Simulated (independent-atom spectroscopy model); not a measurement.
## Sr₂EuTaCu₂O₈: ion backscattering

Material: Sr₂EuTaCu₂O₈, density 6.917 g/cm³ (from a DFT-relaxed cell). Calculated for a thin film: kinematic factor at the mean atomic weight, Rutherford cross section in the laboratory frame with L'Ecuyer screening, area = atoms × cross section. Energy loss, isotope splitting and nuclear resonances are left out, resolution is ideal, and atoms about as light as the ion give no peak.

Input settings:

```yaml
task: "rbs"
elements: ["Sr", "Eu", "Ta", "Cu", "O"]
counts: [2, 1, 1, 2, 8]
density: 6.917   # g/cm^3
ion: "H"
ion_energy: 0.1   # MeV
scattering_angle: 170   # deg
```

Conditions: 0.1 MeV ¹H ions, scattering angle 170°.

```
energy (keV)  assignment  relative intensity  kinematic factor  cross section (b/sr)
        77.9           O                11.1            0.7786                  8.29
        93.9          Cu                35.5            0.9390                   106
        95.5          Sr                59.7            0.9554                   178
        97.4          Eu                76.8            0.9740                   458
        97.8          Ta               100.0            0.9781                   596
```
